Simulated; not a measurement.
Gd (hcp (Mg type), space group No. 194) at seven volumes, DFT-PBEsol with PAW potentials, shape and atoms relaxed at each. One row is withheld.

```
V (Å³/atom)  P (GPa)
-----------  -------
27.859          4.12
28.777          2.57
29.696          1.20
30.614          0.00
31.532         -1.05
32.451             ?
33.369         -2.77
```

Q: Fit the shown pressures and predict the withheld one.

A: P = (3/2)B₀(x^(7/2) − x^(5/2))[1 + (3/4)(B′ − 4)(x − 1)] with x = (V₀/V)^(2/3). Least squares on the six rows gives V₀ = 30.616 Å³/atom, B₀ = 37.3 GPa, B′ = 3.39. At V = 32.451, x = 0.9619 and P = -1.97 GPa. The run itself gave -1.97 GPa.

Space group P6_3/mmc (hcp (Mg type)). The PBEsol relaxation kept the symmetry of its start, as lowered by the spin order. Spin order of the final state: antiferromagnetic, chosen from 5 collinear starts compared on coarse meshes (ties went to the first, and starts can fall back to one state), not a proven ground state. Textbook magnetic order: ferromagnetic. Caveat: open 4f shells can settle in a state that is not the lowest. No Hubbard U is applied. Spin–orbit coupling is left out wherever it is not named.

Potentials: the earlier of the program's two PAW sets. The files were generated under PBE; for other functionals the program regenerates the frozen cores, and for LDA and PBEsol the local potential too.
